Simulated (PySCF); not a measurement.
## H2Si2 (SMILES [Si]=[SiH2]): values from several kinds of calculation

**Molecular properties.** Dipole moment: 0.19 D (CAM-B3LYP/def2-TZVPD, PySCF) [1]. Dipole moment: 0.12 D (M06-2X/def2-TZVPD, PySCF) [2]. Dipole moment: 0.15 D (PBE/def2-TZVPD, PySCF) [1]. Dipole moment: 0.22 D (PBE0/def2-TZVPD, PySCF) [1]. Dipole moment: 0.36 D (ωB97X/def2-TZVPD, PySCF) [2]. Highest occupied level: -6.93 eV (CAM-B3LYP/def2-TZVPD, PySCF) [1]. Highest occupied level: -6.63 eV (M06-2X/def2-TZVPD, PySCF) [2]. Highest occupied level: -5.09 eV (PBE/def2-TZVPD, PySCF) [1]. Highest occupied level: -5.90 eV (PBE0/def2-TZVPD, PySCF) [1]. Highest occupied level: -7.88 eV (ωB97X/def2-TZVPD, PySCF) [2]. Mean static polarisability: 75.5 bohr³ (CAM-B3LYP/def2-TZVPD, PySCF) [1]. Mean static polarisability: 75.8 bohr³ (M06-2X/def2-TZVPD, PySCF) [2]. Mean static polarisability: 76.2 bohr³ (PBE/def2-TZVPD, PySCF) [1]. Mean static polarisability: 75.5 bohr³ (PBE0/def2-TZVPD, PySCF) [1]. Mean static polarisability: 76.2 bohr³ (ωB97X/def2-TZVPD, PySCF) [2]. Orbital gap: 4.58 eV (CAM-B3LYP/def2-TZVPD, PySCF) [1]. Orbital gap: 4.00 eV (M06-2X/def2-TZVPD, PySCF) [2]. Orbital gap: 0.67 eV (PBE/def2-TZVPD, PySCF) [1]. Orbital gap: 2.36 eV (PBE0/def2-TZVPD, PySCF) [1]. Orbital gap: 6.52 eV (ωB97X/def2-TZVPD, PySCF) [2].

[1] gas phase, geometry r2SCAN-D4/def2-TZVP. [2] gas phase, geometry TPSSh-D3(BJ)/def2-TZVP.

Each value carries the errors of the level beside it; levels differ from row to row.
